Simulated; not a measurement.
H:
```yaml
crystal:
  lattice:
    - [3.82964, 0.00000, 0.00000]
    - [-1.91482, 3.31657, 0.00000]
    - [0.00000, 0.00000, 4.97564]
  atoms:
    - { symbol: H, position: [0.33333, 0.66667, 0.17371] }
    - { symbol: H, position: [0.66667, 0.33333, 0.82629] }
    - { symbol: H, position: [0.66667, 0.33333, 0.67371] }
    - { symbol: H, position: [0.33333, 0.66667, 0.32629] }
```

Relaxed with PBEsol. Special points in fractions of this cell's reciprocal vectors: Γ (0.000, 0.000, 0.000); M (0.500, 0.000, 0.000); K (0.333, 0.333, 0.000); A (0.000, 0.000, 0.500); L (0.500, 0.000, 0.500); H (0.333, 0.333, 0.500).

Q: List the band energies nearest the valence-band maximum at these points for plane-wave PAW PBEsol.

A: In eV from the valence-band maximum; about four levels below and three above (degenerate sets whole), none deeper than 8.9 eV; points with the same levels are listed once.

| k | below | above |
|---|---|---|
| Γ | -1.54 0.00 | 9.13 11.99 14.93 |
| M | -0.74 -0.26 | 10.10 11.31 12.37 |
| K | -0.46 -0.46 | 10.33 12.24 12.24 |
| A | -0.84 -0.84 | 10.25 10.25 17.13 17.13 |
| L | -0.47 -0.47 | 9.61 9.61 13.74 13.74 |
| H | -0.43 -0.43 | 10.05 10.05 11.83 11.83 |

Space group P6_3/mmc. The cell was relaxed with PBEsol under the symmetry of its start. The substance is a gas or liquid at ambient conditions; this is its low-temperature solid. A crystal of weakly bound units computed without a dispersion correction: the cell and the soft elastic constants depend strongly on that.

Potentials: the later of the program's two PAW sets.
